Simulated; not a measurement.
This run works on a proposed trial structure, not on a known crystal.

Input and command of a plane-wave DFT calculation:

```yaml
crystal:
  lattice:
    - [-4.4, 4.4, 4.4]
    - [4.4, -4.4, 4.4]
    - [4.4, 4.4, -4.4]
  atoms:
    - { symbol: Sn, position: [0.625, 0.375, 0.25] }
    - { symbol: Sn, position: [0.75, 0.875, 0.125] }
    - { symbol: Sn, position: [0.375, 0.25, 0.625] }
    - { symbol: Sn, position: [0.875, 0.125, 0.75] }
    - { symbol: Sn, position: [0.25, 0.625, 0.375] }
    - { symbol: Sn, position: [0.125, 0.75, 0.875] }
    - { symbol: As, position: [0.334, 0.5, 0.0] }
    - { symbol: As, position: [0.0, 0.334, 0.5] }
    - { symbol: As, position: [0.5, 0.0, 0.834] }
    - { symbol: As, position: [0.0, 0.834, 0.5] }
    - { symbol: As, position: [0.5, 0.0, 0.334] }
    - { symbol: As, position: [0.666, 0.666, 0.666] }
    - { symbol: As, position: [0.834, 0.5, 0.0] }
    - { symbol: As, position: [0.166, 0.166, 0.166] }
basis:
  ecutwfc: 420
kpoints:
  mp_grid: { grid: [3, 3, 3] }
hamiltonian:
  xc: pbe
scf:
  occupations: { method: gaussian, width: 0.2 }
  lower_state_search: "off"
output:
  forces: true
  stress: true
  eigenvalues: true
relax:
  adjacent_minimum: "off"
  f_tol: 0.08
  max_steps: 16
  cell: { stress_tol: 0.8 }
```

```bash
dft run input.yaml --threads 1 --pin off --max-ram 2560MiB --backend cpu --events-out ev --progress --plain --runs-dir out
```

Processor: Intel(R) Xeon(R) Processor @ 2.70GHz, 1 thread, on a host shared with other jobs.

Task: Estimate time, memory and problem size.

Result: About 3.8 min, peak memory 0.72 GiB. It solves 123 bands at 4 k points (after reduction by symmetry) with about 7935 plane waves (on the last cell), in 72 SCF iterations over 11 ionic steps.
